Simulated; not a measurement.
Consider the following.

AlP:
```xyz
6
Lattice="3.8209 0.0000 0.0000 -1.9105 3.3090 0.0000 0.0000 0.0000 8.6329" Properties=species:S:1:pos:R:3 pbc="T T T"
Al    -0.9549     1.6539     5.7553
Al     0.9556     1.6551     0.0000
Al     1.9098     0.0000     2.8776
P     -0.9550     1.6541     1.4388
P      0.9554     1.6549     4.3165
P      1.9100     0.0000     7.1941
```

This is the PBEsol-relaxed structure.

Task: All from the unnamed program at the PBEsol level (PAW), unless another level is named. Predict the highest zone-centre frequency (without LO–TO term).

Result: 468 cm⁻¹.

Task: What about the Poisson's ratio?

Result: 0.28.

Space group P6_422. The start of the workflow was typed in or built on a structure type; neither database checked (COD, Materials Project) lists it. It is not the phase usual at ambient conditions (space group No. 216). The PBEsol relaxation kept the symmetry of its start; of distortions, only those at the zone centre were tested.

Potentials: the earlier of the program's two PAW sets. The files were generated under PBE; for other functionals the program regenerates the frozen cores, and for LDA and PBEsol the local potential too.
